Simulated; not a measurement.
CuNi₃N:
```xyz
5
Lattice="3.6843 0.0000 0.0000 0.0000 3.6843 0.0000 0.0000 0.0000 3.6843" Properties=species:S:1:pos:R:3 pbc="T T T"
Cu     0.0000     0.0000     0.0000
Ni     0.0000     1.8422     1.8422
Ni     1.8422     0.0000     1.8422
Ni     1.8422     1.8422     0.0000
N      1.8422     1.8422     1.8422
```
The run is spin-polarised and ferromagnetic, with small parallel moments on the three Ni atoms (0.52 μB per cell in all, on an 11×11×11 k-mesh).

Relaxed with PBEsol. Special points in fractions of this cell's reciprocal vectors: Γ (0.000, 0.000, 0.000); X (0.000, 0.500, 0.000); M (0.500, 0.500, 0.000); R (0.500, 0.500, 0.500).

Q: List the band energies nearest the Fermi level at these points for plane-wave PAW PBEsol.

A: In eV from the Fermi level; about four levels below and three above (degenerate sets whole), none deeper than 8.9 eV; points with the same levels are listed once.

```csv
k,below,above
Γ ↑,-0.47 -0.47 -0.47 -0.34,2.03 4.87 4.87 4.87
X ↑,-0.69 -0.55 -0.55 -0.48,2.30 3.10 6.37 6.37
M ↑,-0.92 -0.83 -0.01 -0.01,0.20 0.54 4.76 4.76
R ↑,-0.60 -0.60 -0.60 -0.53 -0.53,1.54 1.54 1.54
Γ ↓,-0.40 -0.40 -0.40 -0.15,2.14 4.89 4.89 4.89
X ↓,-0.47 -0.41 -0.36 -0.36,2.40 3.19 6.42 6.42
M ↓,-1.32 -1.17 -0.80 -0.75,0.18 0.18 0.38
R ↓,-0.44 -0.44 -0.40 -0.40 -0.40,1.68 1.68 1.68
```

Space group Pm-3m (anti-perovskite). The first step of the workflow began from a Materials Project structure, measured or hypothetical; the Crystallography Open Database copy checked does not list it. Its standing as an ambient phase is unchecked. The PBEsol relaxation kept the symmetry of its start; whether a distortion lowers the energy is not shown. Spin order of the final state: ferromagnetic, the only order run, not a proven ground state. The weak moment depends on the k-mesh (0.70 μB per cell on 9×9×9, 0.52 on 11×11×11), so the splitting between ↑ and ↓ levels is rough. No Hubbard U is applied.

Potentials: the later of the program's two PAW sets.
